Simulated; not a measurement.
VN (rock salt)

```xyz
2
Lattice="0.0000 2.0524 2.0524 2.0524 0.0000 2.0524 2.0524 2.0524 0.0000" Properties=species:S:1:pos:R:3 pbc="T T T"
N      0.0000     0.0000     0.0000
V      2.0524     2.0524     2.0524
```

The relaxed cell is deformed in two ways at once: its volume V is scaled, and at that volume it is stretched along z (the c axis of the conventional cell) so that c/a changes. Fractional atomic positions are held.

All values below come from r2SCAN (plane waves to 500 eV, PAW, scalar-relativistic). k mesh 19×19×19 (Γ-centred), Fermi-Dirac smearing 0.05 eV. Energies are smeared free energies. The magnetisation changes by over a third across the map, so nothing is fitted. With partly filled bands, the response to shear is sensitive to the k mesh, so small differences along c/a are uncertain. Relaxed VN ends ferromagnetic. The PAW data are the program's earlier set. VN was relaxed with its symmetry unable to fall. The magnetic order is the one the run started from; other orders were not tried. The last digit holds for this mesh only.

Changes of ΔE (kJ/mol of atoms) from the point V/V₀ = 1.000, (c/a)/(c/a)₀ = 1.000 when one coordinate moves alone (two changes are said to add if the coupling is within 5 % of the smaller one, nearly so within 20 %):

```tsv
point	change
V/V₀ = 1.000, (c/a)/(c/a)₀ = 0.880	12.30
V/V₀ = 1.000, (c/a)/(c/a)₀ = 0.920	4.82
V/V₀ = 1.000, (c/a)/(c/a)₀ = 0.960	1.28
V/V₀ = 0.920, (c/a)/(c/a)₀ = 1.000	6.19
V/V₀ = 0.947, (c/a)/(c/a)₀ = 1.000	2.59
V/V₀ = 0.973, (c/a)/(c/a)₀ = 1.000	0.61
V/V₀ = 1.027, (c/a)/(c/a)₀ = 1.000	0.22
V/V₀ = 1.053, (c/a)/(c/a)₀ = 1.000	0.96
V/V₀ = 1.080, (c/a)/(c/a)₀ = 1.000	2.30
V/V₀ = 1.000, (c/a)/(c/a)₀ = 1.040	1.18
V/V₀ = 1.000, (c/a)/(c/a)₀ = 1.080	4.28
V/V₀ = 1.000, (c/a)/(c/a)₀ = 1.120	8.97
```

**Question.** What is the change at V/V₀ = 0.947, (c/a)/(c/a)₀ = 1.120, where both move, and how far is it from the sum?

**Answer.** The sum of the single changes is 2.59 + (8.97) = 11.56; the calculation gives 14.48, so the coupling contributes 2.92 (over 20 % of the smaller single change, not additive).

**Question.** Do the two effects add at V/V₀ = 0.947, (c/a)/(c/a)₀ = 0.920? Give the computed change.

**Answer.** The sum of the single changes is 2.59 + (4.82) = 7.41; the calculation gives 10.46, so the coupling contributes 3.05 (over 20 % of the smaller single change, not additive).

(Under strain, the slope of the energy per volume gives the stress and its curvature an elastic modulus.)
